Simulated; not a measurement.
**Data sheet: ZnSe (DFT)**

ZnSe:
```
ZnSe
1.0
    0.00000     2.65806     2.65806
    2.65806     0.00000     2.65806
    2.65806     2.65806     0.00000
Se Zn
1 1
Direct
  0.00000   0.00000   0.00000
  0.50000   0.50000   0.50000
```

Space group Fm-3m (No. 225), rock salt; conventional cell a = 5.3161 Å, b = 5.3161 Å, c = 5.3161 Å, α = 90.00°, β = 90.00°, γ = 90.00°.

Method: plane-wave PAW r²SCAN. The cell and atoms are relaxed at this level. Other levels are named where they apply.

**Cell and energy**

```json
{
  "volume_per_atom": "18.78 Å³",
  "density": "6.38 g/cm³",
  "Formation energy from the elements (no fitted shifts)": "-531 meV/atom"
}
```

**Electronic structure**

```json
{
  "electronic_character": "metallic (no gap)",
  "Density of states at the Fermi level": "0.19 states/eV per atom (mean over ±0.08 eV)"
}
```

**Mechanics**

```json
{
  "Bulk modulus (Birch–Murnaghan fit)": "809 kbar",
  "Pressure derivative B′": "4.5",
  "Elastic constants (relaxed ions, GPa)": "C11 = 129, C12 = 56.9, C44 = 46.8",
  "mechanical_stability": "stable (all eigenvalues of C positive)",
  "hill_bulk_and_shear_moduli": "80.9 and 42.2 GPa",
  "Young's modulus": "108 GPa",
  "Poisson's ratio": "0.28",
  "debye_temperature_from_the_elastic_constants": "321 K"
}
```

This is a known high-pressure phase of the composition, computed here at zero pressure and temperature. Symmetry was held in the r²SCAN relaxation; its stability against distortions is not shown here. As this level gives no gap, shear constants depend on the k-mesh and smearing (Fermi–Dirac, 0.1 eV here). The references are the lowest solids computed at this level, not always the standard phases. Scalar-relativistic: spin–orbit coupling is off unless named, which matters more the heavier the elements.

Potentials: the later of the program's two PAW sets.
